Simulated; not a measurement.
Ge$_{2}$Pt:
Space group Pnnm (No. 58); a = 5.8290 Å, b = 6.2787 Å, c = 2.9894 Å, α = β = γ = 90.00°

```json
[
 {"atom": "Ge", "site": "4g", "symmetry": "..m", "x": "0.1686", "y": "0.6278", "z": "0.0000"},
 {"atom": "Pt", "site": "2a", "symmetry": "..2/m", "x": "0.0000", "y": "0.0000", "z": "0.0000"}
]
```

Relaxed with PBE.

Which orbitals make up the states near the Fermi level in PBE in a plane-wave PAW code?

Within 0.5 eV of the Fermi level: Ge 4p 62 %, Pt 5d 27 %, Ge 4s 7 %. Projections are on Löwdin-orthogonalised atomic valence shells; empty p or d shells of many metals are not among them.

Tabulate the density of states.

States/eV per cell of 6 atoms, in 0.25 eV bins, energy from the Fermi level.

| E (eV) | total | Pt 5d | Ge 4p | Ge 4s |
|---|---|---|---|---|
| -7.85 | 1.64 | 0.35 | 0.27 | 0.93 |
| -7.60 | 2.07 | 0.60 | 0.29 | 1.08 |
| -7.35 | 1.63 | 0.50 | 0.23 | 0.82 |
| -7.10 | 0.90 | 0.22 | 0.15 | 0.48 |
| -6.85 | 0.58 | 0.12 | 0.10 | 0.33 |
| -6.60 | 0.33 | 0.05 | 0.07 | 0.19 |
| -6.35 | 0.24 | 0.04 | 0.08 | 0.08 |
| -6.10 | 0.37 | 0.11 | 0.17 | 0.02 |
| -5.85 | 1.83 | 0.77 | 0.75 | 0.11 |
| -5.60 | 3.24 | 1.43 | 1.35 | 0.16 |
| -5.35 | 3.92 | 1.89 | 1.57 | 0.16 |
| -5.10 | 5.03 | 2.77 | 1.83 | 0.15 |
| -4.85 | 6.35 | 4.00 | 1.98 | 0.16 |
| -4.60 | 6.59 | 4.43 | 1.77 | 0.17 |
| -4.35 | 6.06 | 4.39 | 1.33 | 0.16 |
| -4.10 | 6.14 | 4.45 | 1.22 | 0.25 |
| -3.85 | 6.84 | 5.17 | 1.20 | 0.23 |
| -3.60 | 6.98 | 5.44 | 1.07 | 0.26 |
| -3.35 | 10.31 | 8.69 | 1.10 | 0.33 |
| -3.10 | 7.12 | 5.87 | 0.86 | 0.28 |
| -2.85 | 4.62 | 3.45 | 0.80 | 0.28 |
| -2.60 | 4.30 | 2.96 | 0.93 | 0.29 |
| -2.35 | 5.83 | 3.88 | 1.41 | 0.37 |
| -2.10 | 3.75 | 1.47 | 1.72 | 0.36 |
| -1.85 | 3.32 | 1.05 | 1.79 | 0.30 |
| -1.60 | 2.74 | 0.80 | 1.58 | 0.21 |
| -1.35 | 2.15 | 0.56 | 1.32 | 0.15 |
| -1.10 | 2.53 | 0.57 | 1.67 | 0.16 |
| -0.85 | 3.29 | 0.61 | 2.31 | 0.20 |
| -0.60 | 3.13 | 0.69 | 2.07 | 0.21 |
| -0.35 | 3.35 | 1.08 | 1.89 | 0.22 |
| -0.10 | 2.42 | 0.47 | 1.67 | 0.17 |
| 0.15 | 1.82 | 0.48 | 1.13 | 0.10 |
| 0.40 | 1.93 | 0.48 | 1.19 | 0.14 |
| 0.65 | 1.87 | 0.35 | 1.25 | 0.15 |
| 0.90 | 1.19 | 0.21 | 0.79 | 0.13 |
| 1.15 | 1.13 | 0.22 | 0.66 | 0.19 |
| 1.40 | 1.35 | 0.27 | 0.72 | 0.28 |
| 1.65 | 1.86 | 0.39 | 0.97 | 0.38 |
| 1.90 | 2.49 | 0.51 | 1.33 | 0.46 |
| 2.15 | 3.19 | 0.62 | 1.75 | 0.55 |
| 2.40 | 3.28 | 0.58 | 1.91 | 0.50 |
| 2.65 | 3.60 | 0.59 | 2.18 | 0.45 |
| 2.90 | 2.95 | 0.44 | 1.83 | 0.34 |
| 3.15 | 2.60 | 0.34 | 1.65 | 0.27 |
| 3.40 | 2.62 | 0.29 | 1.67 | 0.29 |
| 3.65 | 2.29 | 0.22 | 1.51 | 0.23 |
| 3.90 | 2.19 | 0.19 | 1.47 | 0.20 |
| 4.15 | 2.30 | 0.18 | 1.54 | 0.22 |
| 4.40 | 2.24 | 0.14 | 1.53 | 0.20 |
| 4.65 | 2.72 | 0.14 | 1.77 | 0.20 |
| 4.90 | 3.71 | 0.19 | 2.30 | 0.23 |

The first step of the workflow began from a Materials Project structure, measured or hypothetical; the Crystallography Open Database files this formula in space group No. 58, but the cells were not matched. Whether it is the stable phase at ambient conditions was not checked. The PBE relaxation kept the symmetry of its start; its stability against distortions is not shown here. No spin polarisation was allowed. Scalar-relativistic: spin–orbit coupling is off unless named, which matters more the heavier the elements.

Potentials: the later of the program's two PAW sets.
